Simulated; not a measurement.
An input:

Input:
```yaml
crystal:
  lattice:
    - [3.7124227016, 0.0, 0.0]
    - [0.0, 3.7124227016, 0.0]
    - [0.0, 0.0, 3.7124227016]
  atoms:
    - { symbol: Ir, position: [0.0, 0.0, 0.0] }
    - { symbol: Mn, position: [0.0, 0.5, 0.5] }
    - { symbol: Mn, position: [0.5, 0.0, 0.5] }
    - { symbol: Mn, position: [0.5, 0.5, 0.0] }
    - { symbol: N, position: [0.5, 0.5, 0.5] }
kpoints:
  mp_grid: { grid: [11, 11, 11] }
  band_path:
    path:
      - [[0.0, 0.0, 0.0], [0.0, 0.5, 0.0], [0.5, 0.5, 0.0], [0.0, 0.0, 0.0], [0.5, 0.5, 0.5], [0.0, 0.5, 0.0]]  # Γ-X-M-Γ-R-X
      - [[0.5, 0.5, 0.5], [0.5, 0.5, 0.0]]  # R-M
    npoints: 18
basis: { xc_grid: 2 }
hamiltonian:
  xc: pbesol
  pseudopotentials: { kind: paw }
scf:
  n_extra_bands: 10
  convergence: { dr2_threshold: 0.0000000001 }
  occupations: { method: gaussian, width: 0.05 }
checkpoint: { write: metal.run }
output:
  forces: true
  stress: true
  eigenvalues: true
  cutoff_correction: 700 eV
  dos:
    e_range: [-15.0, 12.0]
    de: 0.05
    nscf_kmesh: { grid: [17, 17, 17] }
    projected: { site_lists: { cell: [Ir, Mn, N] } }
```

Problem. How many symmetry operations and irreducible k-points will the run report?

Solution. 48 operations, 56 of 1331 k-points.

Problem. With a cutoff of 420 eV, how many plane waves at Γ?

Solution. 1021.

It took around 40 core-seconds (rough) on shared server cores.

Space group Pm-3m (anti-perovskite). The workflow started from an entry of the Crystallography Open Database (COD). Whether it is the stable phase at ambient conditions was not checked. The cell was relaxed with PBEsol under the symmetry of its start. At this level the phase is dynamically unstable (imaginary phonons). No spin polarisation was allowed. With an odd number of electrons in the cell and no spin polarisation, the count alone makes it a metal. Spin–orbit coupling is left out wherever it is not named.

Potentials: the later of the program's two PAW sets.

The program is a plane-wave DFT code.
